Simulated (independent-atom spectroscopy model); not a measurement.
Calculated for a thin film: kinematic factor at the mean atomic weight, Rutherford cross section in the laboratory frame with L'Ecuyer screening, area = atoms × cross section. Energy loss, isotope splitting and nuclear resonances are left out, resolution is ideal, and atoms about as light as the ion give no peak. Conditions: 2 MeV ⁴He ions, scattering angle 170°.

**Question.** Which composition gives this spectrum?

```
energy (keV)  relative intensity
        1617                12.0
        1775               100.0
```

In this model the signal per atom, relative to the largest, is 0.360 for the peak at 1617, 1.00 for the peak at 1775.

A. Cs₃As
B. Cs₂As₃
C. Cs₃As₂
D. Cs₂As

**Answer.** A. Assignments: 1617 As, 1775 Cs. Intensity over signal per atom gives As 12.0/0.360 ≈ 33, Cs 100.0/1.00 ≈ 100, in the ratio 1 : 3.
